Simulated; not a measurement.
# From a trial cell to the properties of AcO, relaxed from a wurtzite start to space group P6_3/mmc (read at 0.02 Å)

Level of theory: DFT, PBEsol, scalar-relativistic, no spin polarisation; plane waves to 600 eV with PAW datasets, Γ-centred 8×8×6 mesh, 0.05 eV Gaussian smearing; PAW files: the program's generated set soft_2.

The start was a prototype's sites filled with these elements, not a measured cell.

The start:

```
Ac O
1.0
     4.04876    0.00000    0.00000
    -2.02438    3.50633    0.00000
     0.00000    0.00000    6.63093
Ac O
2 2
Direct
  0.66667 0.33333 0.00000
  0.33333 0.66667 0.50000
  0.66667 0.33333 0.62520
  0.33333 0.66667 0.12520
```

The first steps of the search for zero pressure:

| run | level | k-mesh | kind | V (Å³/atom) | P (GPa) | gap on the mesh (eV) |
| --- | --- | --- | --- | --- | --- | --- |
| 1 | PBEsol | 6×6×4 | fixed cell | 23.53 | 2.1 | metal |
| 2 | PBEsol | 6×6×4 | shape and atoms relaxed, volume fixed | 23.53 | -4.6 | metal |

(1) At which volume does PBEsol reach zero pressure?

Answer:

(1) 22.25 Å³/atom, about 5.4 % under the start.

The steps that followed:

| run | level | k-mesh | kind | V (Å³/atom) | P (GPa) | E − E(final) (meV/atom) | gap on the mesh (eV) |
| --- | --- | --- | --- | --- | --- | --- | --- |
| 3 | PBEsol | 6×6×4 | shape and atoms relaxed, volume fixed | 22.81 | -2.2 | – | metal |
| 4 | PBEsol | 6×6×4 | shape and atoms relaxed, volume fixed | 22.27 | 0.0 | – | metal |
| 5 | PBEsol | 8×8×6 | shape and atoms relaxed, volume fixed | 22.27 | -0.1 | 0.0 | metal |
| 6 | PBEsol | 8×8×6 | shape and atoms relaxed, volume fixed | 22.18 | 0.3 | 0.1 | metal |
| 7 | PBEsol | 8×8×6 | shape and atoms relaxed, volume fixed | 22.25 | 0.0 | 0.0 | metal |

The cell is relaxed to zero pressure at this level.

The final structure (symmetry read at 0.01 Å). Symmetry: P6_3/mmc, No. 194, hexagonal system. The conventional cell has a = 4.342 Å, b = 4.342 Å, c = 5.451 Å, α = 90.00°, β = 90.00°, γ = 120.00°. Ac (site symmetry -6m2) has 5 O at 2.51 to 2.73 Å as nearest neighbours. O (site symmetry -6m2) has 5 Ac at 2.51 to 2.73 Å as nearest neighbours. (Neighbours are counted to 15 % beyond the shortest distance.)

- At the final geometry the gap, band path included, is zero (metallic).
- The equation of state gives B0 = 93 GPa and B0′ = 4.9.
- Against the elements' standard states, run alike and uncorrected, the formation energy is -2.63 eV/atom.
- The runs in the table took roughly 5 core-minutes.

**Why it comes out so.**

A formal count (Ac³⁺, O²⁻) leaves 1 electron a formula unit beyond the anions' closed shells. It goes into the bands above the anion p states, which fits the metal found.

No spin–orbit coupling, a notable omission for heavy elements.
